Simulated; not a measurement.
# Electric field gradients in Ba3AlN3

The cell is a computed structure from the Materials Project (it need not be an observed phase).

Space group P6_3/m (No. 176); a = 8.3847, c = 5.6100 Å, γ = 120.00°.

| site | Wyckoff | site symmetry | x | y | z |
| --- | --- | --- | --- | --- | --- |
| Ba | 6h | m.. | 0.9423 | 0.6367 | 0.2500 |
| Al | 2c | -6.. | 0.6667 | 0.3333 | 0.7500 |
| N | 6h | m.. | 0.8754 | 0.5657 | 0.7500 |

One atom of each set is listed.

Level of theory: DFT, PBE, plane waves and PAW, scalar-relativistic, 420 eV cutoff, Γ-centred 4×4×5 k-points, Fermi–Dirac smearing 0.02 eV.

C_Q = eQV_zz/h, which is 24.18 MHz for Q = 1 b and V_zz = 10²¹ V/m²; η = (V_xx − V_yy)/V_zz.

¹³⁵Ba: I = 3/2, Q = 153.0 mb; 27Al: I = 5/2, Q = 146.6 mb; N-14: I = 1, Q = 20.44 mb. Q values from Pyykkö, Mol. Phys. 116, 1328 (2018).

```tsv
site	atoms	first shell	V_xx, V_yy, V_zz (10²¹ V/m²)	η	C_Q (MHz)
Ba	6	4 N at 2.71–2.86 Å	-5.10, -12.15, 17.25	0.41	63.8
Al	2	3 N at 1.86 Å	-3.44, -3.44, 6.88	0.00	24.4
N	6	1 Al at 1.86 Å; also 4 Ba at 2.71–2.86 Å	0.49, 1.26, -1.75	0.44	-0.865
```

An axis of threefold or higher order runs through Al, so V_zz lies along it and η is zero.

Without spin–orbit coupling (the program notes it for Ba) the gradients can shift by some per cent, and by up to a factor of two, as the program warns. With a gap of 0.3 eV on this mesh, the gradients can still move by some per cent as the k-mesh gets denser.

Run time: the run behind this (14 atoms in its input) took 48 s (wall time) on one thread of Arm Neoverse N1. Command: `dft run input.yaml --threads 1 --pin off --max-ram 2560MiB --backend cpu --events-out ev --progress --plain --runs-dir out`. The host was shared with other jobs. The program was a development build.
